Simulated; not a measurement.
# NaTl-type PaGa

Computed with an electronic-structure code (plane waves, PAW, 420 eV cutoff): PBEsol, scalar-relativistic, collinear spin, 8×8×8 k-mesh, Gaussian smearing of 0.05 eV. The datasets are the program's generated set soft_2.

```cif
data_structure
_symmetry_space_group_name_H-M 'P 1'
_symmetry_Int_Tables_number 1
_cell_length_a 4.8795
_cell_length_b 4.8795
_cell_length_c 4.8795
_cell_angle_alpha 60.000
_cell_angle_beta 60.000
_cell_angle_gamma 60.000
_cell_volume 82.15
loop_
_atom_site_label
_atom_site_type_symbol
_atom_site_fract_x
_atom_site_fract_y
_atom_site_fract_z
_atom_site_occupancy
Pa1 Pa 0.75000 0.75000 0.75000 1
Pa2 Pa 0.50000 0.50000 0.50000 1
Ga1 Ga 0.00000 0.00000 0.00000 1
Ga2 Ga 0.25000 0.25000 0.25000 1
```

The cell came from substitution into a structure type; no database entry of this phase was matched, which doesn't show that none exists.

Magnetic state: non-magnetic, site spin moments none.

The cell is relaxed to zero pressure at this level.

Path: Γ–X–U | K–Γ–L–W–X, with Γ = (0.000, 0.000, 0.000), X = (0.500, 0.000, 0.500), U = (0.625, 0.250, 0.625), K = (0.375, 0.375, 0.750), L = (0.500, 0.500, 0.500), W = (0.500, 0.250, 0.750) in reciprocal vectors of the calculation's cell.

Is it a metal or an insulator, and if it has a gap, where are the band edges on this path?

A metal: bands cross the Fermi level.

Bands as a text map, energy in eV from the Fermi level (dashes), each leg drawn with the same width, + spin up, o spin down, # both:
```
  3.71 |   #     ###     # #         #     #########    
  3.43 |    # #     ####  # #      ##       #           
  3.14 | ##  ##         ###  ##  ## #                   
  2.86 |#   #        #######   ##  # #     ####         
  2.57 |   ###    ######## ##     #   #  ############   
  2.29 |####  ########    ########################## ###
  2.00 |###################################         ####
  1.71 |  ################  ##   #### #######       ####
  1.43 |### #######################  ###################
  1.14 |     # #############       ##      #############
  0.86 |   #  #          ###        #########           
  0.57 |#######     ##########################          
  0.29 |##### ##########   ####### #####################
  0.00 |#-#--#----###########-###-##--##############----
 -0.29 | #   #########  ### #     ##       #############
 -0.57 |   ####   ####### ## #   ##       #####         
 -0.86 | ## ## ######### ###        #  #### # ##########
 -1.14 |   ##              ##    ##  ####### #          
 -1.43 |####                #####    #                  
 -1.71 | # ## #               # #  ##                   
 -2.00 |# # ##                 #                        
 -2.29 |##    ########      #####                  #####
 -2.57 |           ## ##      # ##            #####     
 -2.86 |             ####  # #    #         ##          
 -3.14 | #              ###      # ##########           
 -3.43 |                 # ###           ###            
 -3.71 |                  #       #                     
 -4.00 |                                                
        Γ      X      UK       Γ       L       W       X
```

For elements this heavy, spin–orbit coupling would shift levels and gaps; it isn't included here. The starting moments died out; a magnetic state reached from other starts isn't excluded.

The run behind this (4 atoms in its input, 2 SCF iterations) took 19 s of wall time on 4 threads (processor not recorded). The program was a development build.
